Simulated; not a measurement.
**Energy ranking of SnBi2O structures**

Method: DFT PBE, scalar-relativistic, plane waves, PAW. All cells share a 420 eV cutoff and Γ-centred k meshes spaced at most about 0.3 Å⁻¹ (about 0.25 or finer for metals, 2π included). No spin polarisation.

The zero of energy is the elements' standard structures at the same level (O₂ as a molecule); no fitted shifts are applied. The references include grey tin.

Temperature and zero-point effects are left out. Only the structures computed here compete, so a lower one can exist. The k mesh leaves some 4 meV/atom of noise in the energy of each metallic cell. Spin–orbit coupling, which can matter for Bi, is left out.

Invented guesses were relaxed alike, and ends that match in structure were merged. ΔE counts from the first row. Coordination counts Bi or Sn atoms around O (for each partner element, those within 1.25 times its shortest distance or 1.15 times the sum of covalent radii, where it is the nearest in units of that sum or under 1.3; the shortest distance is added where it is long for a bond). The ends were matched against large subsets of the Crystallography Open Database and the Materials Project, so a missing match doesn't prove that a structure is unreported.

```csv
#,reached from,type and space group,atoms,Å³/atom,coordination,ΔE (meV/atom),gap on mesh (eV),in databases
1,LaHBr2 type (P6_3/mmc),P6_3/mmc (No. 194),8,27.0,O 3,0,0.00,no match
2,TmAgTe2 type (P-3m1),P-3m1 (No. 164),4,23.3,O 6 from 2.6 Å,106,0.00,no match
3,LuTlTe2 type (R-3m),R-3m (No. 166),4,23.6,O 6 from 2.6 Å,122,0.00,no match
4,random cell,Cmmm (No. 65),4,24.3,O 4,124,0.00,no match
5,KSmTe2 type (R-3m),R-3m (No. 166),4,24.3,O 6 from 2.7 Å,194,0.00,no match
6,random cell,P4/mmm (No. 123),4,27.6,O 2 from 2.9 Å,477,0.00,no match
7,DyAgSn2 type (P4/mmm),P4/mmm (No. 123),4,24.0,O 8 from 3.1 Å,527,0.00,no match
```

The lowest: Space group P6_3/mmc (No. 194), hexagonal, a = 3.960 Å, c = 15.908 Å. Sn is surrounded by 3 O at 2.29 Å and 6 Bi at 3.73 Å; Bi is surrounded by 3 Bi at 3.07 Å, 3 Sn at 3.73 Å, 3 O at 3.73 Å and 6 Bi at 3.96 Å; O is surrounded by 3 Sn at 2.29 Å and 6 Bi at 3.73 Å. Its energy over the elements is −0.29 eV/atom. A negative formation energy is needed for stability but isn't enough: competing phases decide. An observed structure of this formula, if there is one, may be missing.

```cif
data_structure
_symmetry_space_group_name_H-M 'P6_3/mmc'
_symmetry_Int_Tables_number 194
_cell_length_a 3.9596
_cell_length_b 3.9596
_cell_length_c 15.9083
_cell_angle_alpha 90.000
_cell_angle_beta 90.000
_cell_angle_gamma 120.000
_cell_volume 216.00
loop_
_atom_site_label
_atom_site_type_symbol
_atom_site_symmetry_multiplicity
_atom_site_Wyckoff_symbol
_atom_site_fract_x
_atom_site_fract_y
_atom_site_fract_z
_atom_site_occupancy
Sn1 Sn 2 b 0.00000 0.00000 0.25000 1
Bi1 Bi 4 f 0.33333 0.66667 0.06440 1
O1 O 2 d 0.33333 0.66667 0.75000 1
```

The second: Space group P-3m1 (No. 164), trigonal, a = 3.470 Å, c = 8.954 Å. Sn has 6 Bi at 3.41 Å and 6 Sn at 3.47 Å; Bi has 3 O at 2.64 Å and 3 Sn at 3.41 Å; O has 6 Bi at 2.64 Å. Counting Bi or Sn atoms around O, the first has O 3 and the second has O 6 from 2.6 Å. Cells relaxed within their symmetry can be saddle points.

```
Sn Bi O
1.0
     3.47006    0.00000    0.00000
    -1.73503    3.00516    0.00000
     0.00000    0.00000    8.95374
Sn Bi O
1 2 1
Direct
  0.00000 0.00000 0.50000
  0.66667 0.33333 0.80873
  0.33333 0.66667 0.19127
  0.00000 0.00000 0.00000
```

Some structure types and database cells were kept out of the candidates from the start, so a known form may be missing.
